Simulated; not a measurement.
FeS2:
```
FeS2
1.0
    4.43087     0.00000     0.00000
    0.00000     5.40053     0.00000
    0.00000     0.00000     3.37926
Fe S
2 4
Direct
  0.00000   0.00000   0.00000
  0.50000   0.50000   0.50000
  0.20095   0.37783   0.00000
  0.70095   0.12217   0.50000
  0.29905   0.87783   0.50000
  0.79905   0.62217   0.00000
```

Relaxed with r²SCAN. Special points in fractions of this cell's reciprocal vectors: Γ (0.000, 0.000, 0.000); X (0.500, 0.000, 0.000); S (0.500, 0.500, 0.000); Y (0.000, 0.500, 0.000); Z (0.000, 0.000, 0.500); U (0.500, 0.000, 0.500); R (0.500, 0.500, 0.500); T (0.000, 0.500, 0.500).

Question: List the band energies nearest the valence-band maximum at these points for r²SCAN (plane waves, PAW).

Answer: In eV from the valence-band maximum; about four levels below and three above (degenerate sets whole), none deeper than 8.9 eV; points with the same levels are listed once.

```
k                    below                above
-  -----------------------  -------------------
Γ  -1.05 -0.83 -0.79 -0.45       1.42 1.76 3.07
X  -0.76 -0.76 -0.12 -0.12  2.16 2.16 2.21 2.21
S  -1.16 -1.16 -0.92 -0.92  1.72 1.72 2.30 2.30
Y  -0.91 -0.91 -0.41 -0.41  1.41 1.41 2.76 2.76
Z  -0.98 -0.98 -0.54 -0.54  1.92 1.92 2.06 2.06
U  -0.82 -0.82 -0.50 -0.50  1.88 1.88 2.29 2.29
R  -0.68 -0.68 -0.51 -0.51  1.92 1.92 2.48 2.48
T  -1.47 -1.47 -0.52 -0.52  1.34 1.34 2.54 2.54
```

Space group Pnnm. Symmetry was held in the r²SCAN relaxation; of distortions, only those at the zone centre were tested. The workflow began spin-polarised and lost its moments.

Potentials: the later of the program's two PAW sets.
